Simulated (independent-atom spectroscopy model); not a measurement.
**X-ray reflectivity of InP / SiC**

Simulated: specular X-ray reflectivity by Parratt recursion with Névot-Croce roughness and Henke factors; no beam divergence or background; θ is the grazing angle of incidence, not 2θ. Photon energy 8047.8 eV; layers from the top.

| layer | density (g/cm³) | thickness (nm) | roughness of its top (nm) |
| --- | --- | --- | --- |
| InP | 4.73 | 11.5 | 0.34 |
| SiC | 3.21 | substrate | 0.74 |

(θ (°), log₁₀ R): (0.100, -0.03), (0.150, -0.04), (0.200, -0.07), (0.250, -0.12), (0.300, -0.48), (0.350, -0.85), (0.400, -1.31), (0.450, -1.81), (0.500, -2.17), (0.550, -2.23), (0.600, -2.25), (0.650, -2.35), (0.700, -2.53), (0.750, -2.79), (0.800, -3.05), (0.850, -3.20), (0.900, -3.21), (0.950, -3.20), (1.000, -3.25), (1.050, -3.37), (1.100, -3.54), (1.150, -3.73), (1.200, -3.86), (1.250, -3.90), (1.300, -3.90), (1.350, -3.92), (1.400, -3.99), (1.450, -4.10), (1.500, -4.24), (1.550, -4.36), (1.600, -4.43), (1.650, -4.46), (1.700, -4.48), (1.750, -4.53), (1.800, -4.60), (1.850, -4.70), (1.900, -4.80), (1.950, -4.88), (2.000, -4.94), (2.050, -4.97)

The reflectivity stays below one half from 0.3° on. Away from its ends the grid shows no minima deeper than 0.02 in log₁₀ R, and log₁₀ R is -5.0 at 2.05°.
